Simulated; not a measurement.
Input file for the program:

Input:
```yaml
crystal:
  lattice:
    - [6.5910684434, 0.0, 0.0]
    - [-3.2955342217, 5.7080327101, 0.0]
    - [0.0, 0.0, 3.9240930141]
  atoms:
    - { symbol: Zr, position: [0.4180124956, 0.4180124956, 0.5] }
    - { symbol: Zr, position: [0.0, 0.5819875044, 0.5] }
    - { symbol: Zr, position: [0.5819875044, 0.0, 0.5] }
    - { symbol: As, position: [0.0, 0.0, 0.5] }
    - { symbol: As, position: [0.6666666667, 0.3333333333, 0.0] }
    - { symbol: As, position: [0.3333333333, 0.6666666667, 0.0] }
    - { symbol: Ru, position: [0.0, 0.2438492222, 0.0] }
    - { symbol: Ru, position: [0.2438492222, 0.0, 0.0] }
    - { symbol: Ru, position: [0.7561507778, 0.7561507778, 0.0] }
kpoints:
  mp_grid: { grid: [7, 7, 11] }
hamiltonian:
  xc: r2scan
  pseudopotentials: { kind: paw }
scf:
  occupations: { method: gaussian, width: 0.05 }
relax:
  f_tol: 0.01
  max_steps: 60
  cell: { stress_tol: 0.015 }
output: { eigenvalues: true }
```

Output (shortened):

```
Pseudopotential: Zr, paw, valence charge 12
Pseudopotential: As, paw, valence charge 15
Pseudopotential: Ru, paw, valence charge 16
Functional definition: r2SCAN
Crystal: 9 atoms, lattice volume = 147.632 Å³
Basis set: ecut = 500 eV, 3699 PW (Γ), exchange–correlation on 200×200×120 points (64 copies of the dense FFT grid, shifted against one another)
Bands: 78, of which v1, the nominal top of the filled ones, is band 65 counted from 1 (64 counted from 0)
Symmetry: 12 space group operations
Space group: P-62m (ITA 189), of the structure as read, at distance tolerance 5.3e-5 Å
k-points: 48 of 539 (time reversal used)
SCF 1 converged in 9 iterations: F = -44859.465616 eV  dr2 = 9.60e-8
relax step   1: F+E_penalty+E_count = -44859.46561646 eV  Δ(F+E_penalty+E_count) = +0.000e0 eV  max|allowed force component| = 1.606e-2 eV/Å  Δτ_max = 0.0000 Å  P = +0.041 GPa  Ω = 147.632 Å³  (9 SCF iters, dr2 threshold 1.00e-7 eV, accepted)
Crystal: 9 atoms, lattice volume = 147.663 Å³
Basis set: ecut = 500 eV, 3711 PW (Γ), exchange–correlation on 200×200×120 points (64 copies of the dense FFT grid, shifted against one another)
SCF 2 converged in 7 iterations: F = -44859.465535 eV  dr2 = 1.25e-8
relax step   2: F+E_penalty+E_count = -44859.46553526 eV  Δ(F+E_penalty+E_count) = +8.120e-5 eV  max|allowed force component| = 3.746e-2 eV/Å  Δτ_max = 0.0027 Å  P = -0.026 GPa  Ω = 147.663 Å³  energy of the carried Pulay correction = -1.718e-5 eV  (7 SCF …
Crystal: 9 atoms, lattice volume = 147.665 Å³
SCF 3 converged in 10 iterations: F = -44859.465810 eV  dr2 = 2.73e-12
relax step   3: F+E_penalty+E_count = -44859.46581045 eV  Δ(F+E_penalty+E_count) = -1.940e-4 eV  max|allowed force component| = 3.650e-3 eV/Å  Δτ_max = 0.0007 Å  P = -0.013 GPa  Ω = 147.665 Å³  energy of the carried Pulay correction = -1.795e-5 eV  (10 SCF iters, accepted)
Crystal: 9 atoms, lattice volume = 147.652 Å³
SCF 4 converged in 5 iterations: F = -44859.465823 eV  dr2 = 3.58e-9
relax step   4: F+E_penalty+E_count = -44859.46582329 eV  Δ(F+E_penalty+E_count) = -1.283e-5 eV  max|allowed force component| = 1.967e-3 eV/Å  Δτ_max = 0.0001 Å  P = +0.004 GPa  Ω = 147.652 Å³  energy of the carried Pulay correction = -1.113e-5 eV  (5 SCF …
Crystal: 9 atoms, lattice volume = 147.652 Å³
SCF 5 converged in 6 iterations: F = -44859.465856 eV  dr2 = 2.61e-12
relax step   5: F+E_penalty+E_count = -44859.46585607 eV  Δ(F+E_penalty+E_count) = -3.278e-5 eV  max|allowed force component| = 1.967e-3 eV/Å  Δτ_max = 0.0000 Å  P = +0.004 GPa  Ω = 147.652 Å³  stress off target by 6.03e-3 GPa  SCF on the basis re-selected at …
SCF converged after 6 iterations
Stability not checked: this state was not tested for a lower state beside it, because too few of the mixer's solves of this state at the end of the SCF gave a …
Free energy (F): -44859.465856 eV
Harris-Foulkes:  -44859.465856 eV  (|F-HF|=2.18e-11)
Internal energy: -44859.454311 eV  (E = F + TS)
E sigma→0 (E₀):  -44859.460084 eV
Entropy (-TS):   -0.011545 eV (-1.283 meV/atom)
Fermi energy:    18.491391 eV
--- Per-component energies (eV) ---
  E_band       = -1007.886430
  E_kinetic    = 2868.226580
  E_local      = -10546.427752  (includes V_loc(G=0)·N_el)
  E_nonlocal   = -735.830580
  E_hartree    = 4638.973476
  E_xc         = -1250.205771
  E_vxc        = -1698.683444  (∫ρ·V_xc dr)
  E_paw        = -24900.899562  (= ΣΔE_a)
  E_vpaw       = -280.736500  (= ΣTr[D̂ρ^β])
  E_aug_tail   = 0.000288  (compensation charges beyond the density's cutoff)
  E_vtau       = 107.618021  (kinetic-family band-sum trace: ∫τ·v_τ [+ j·A + Jᵃ·Aᵃ] dr)
  E_ewald      = -14927.491675
  E_core_change = -5.799315  (= ΣΔE_core)
  E_smearing   = -0.011545  (= −TS)
  E_closure    = 0.000000  (closes the sum)
  Σ components = -44859.465856   (vs F -44859.465856, Δ=0.00e0)
--- Forces (eV/Å), atoms counted from 1 ---
  atom   1  Zr     0.00000302     0.00000523     0.00000000
  atom   2  Zr     0.00000302    -0.00000523     0.00000000
  atom   3  Zr    -0.00000604     0.00000000     0.00000000
  atom   4  As     0.00000000     0.00000000     0.00000000
  atom   5  As     0.00000000     0.00000000     0.00000000
  atom   6  As     0.00000000     0.00000000     0.00000000
  atom   7  Ru     0.00098353    -0.00170353     0.00000000
  atom   8  Ru    -0.00196706     0.00000000     0.00000000
  atom   9  Ru     0.00098353     0.00170353     0.00000000
  max |Σ_I F_I| component: 3.10e-17 eV/Å
--- Stress (GPa, compression-positive) ---
        0.006032       0.000000       0.000000
        0.000000       0.006032       0.000000
        0.000000       0.000000      -0.000942
  P = ⅓ Tr σ = 0.0037 GPa (0.037 kbar)
--- Band table (eV; the first three rows and the last of 48) ---
  k-point 0: bands = ["-56.1859", "-56.1539", "-56.1539", "-32.5531", "-32.5186", "-32.5186", "-25.7638", "-25.5595", "-25.5595", "-25.4139", "-25.4139", "-25.3684", "-25.3292", "-25.2919", "-25.2919", "-18.6234", "-18.6234", "-18.6027", "-18.6027", …
  k-point 1: bands = ["-56.1859", "-56.1539", "-56.1539", "-32.5528", "-32.5182", "-32.5182", "-25.7635", "-25.5598", "-25.5598", "-25.4138", "-25.4138", "-25.3683", "-25.3301", "-25.2926", "-25.2926", "-18.6233", "-18.6233", "-18.6029", "-18.6029", …
  k-point 2: bands = ["-56.1858", "-56.1538", "-56.1538", "-32.5520", "-32.5172", "-32.5172", "-25.7627", "-25.5605", "-25.5605", "-25.4136", "-25.4136", "-25.3681", "-25.3324", "-25.2946", "-25.2946", "-18.6232", "-18.6232", "-18.6033", "-18.6033", …
  k-point 47: bands = ["-56.1853", "-56.1537", "-56.1537", "-32.5348", "-32.5283", "-32.5144", "-25.7589", "-25.5629", "-25.5621", "-25.4151", "-25.4143", "-25.3655", "-25.3434", "-25.2998", "-25.2993", "-18.6226", "-18.6226", "-18.6047", "-18.6047", …
--- Relaxed structure (4 steps of the walk, 3 accepted, 1 SCFs on fresh bases) ---
  F+E_penalty+E_count = -44859.46585607 eV   max|allowed force component| = 1.967e-3 eV/Å   (the final SCF, on the basis selected at the relaxed cell)
  cell:  # Å, volume = 147.6524 Å³
    - [6.5955146923990124, 0.0, 0.0]
    - [-3.2977573461995062, 5.7118832746510515, 0.0]
    - [0.0, 0.0, 3.91933607495542]
  atoms:
    - { symbol: Zr, position: [0.41810622888015825, 0.4181062288801583, 0.5] }
    - { symbol: Zr, position: [5.551115123125783e-17, 0.5818937711198419, 0.5] }
    - { symbol: Zr, position: [0.5818937711198418, 0.0, 0.5] }
    - { symbol: As, position: [0.0, 0.0, 0.5] }
    - { symbol: As, position: [0.6666666666666669, 0.3333333333333334, 0.0] }
    - { symbol: As, position: [0.33333333333333337, 0.6666666666666669, 0.0] }
    - { symbol: Ru, position: [5.551115123125783e-17, 0.2438799366681527, 0.0] }
    - { symbol: Ru, position: [0.24387993666815258, 0.0, 0.0] }
    - { symbol: Ru, position: [0.7561200633318473, 0.7561200633318473, 0.0] }
```

Cost: around 15 core-minutes (rough) on shared cores.

The workflow started from a Materials Project entry (that database holds measured and hypothetical structures alike); the Crystallography Open Database copy checked does not list it. Whether it is the stable phase at ambient conditions was not checked. The cell was relaxed with r²SCAN under the symmetry of its start; whether a distortion lowers the energy is not shown. No spin polarisation was allowed. Spin–orbit coupling is left out wherever it is not named.

Potentials: the later of the program's two PAW sets.

The program is a plane-wave DFT code.
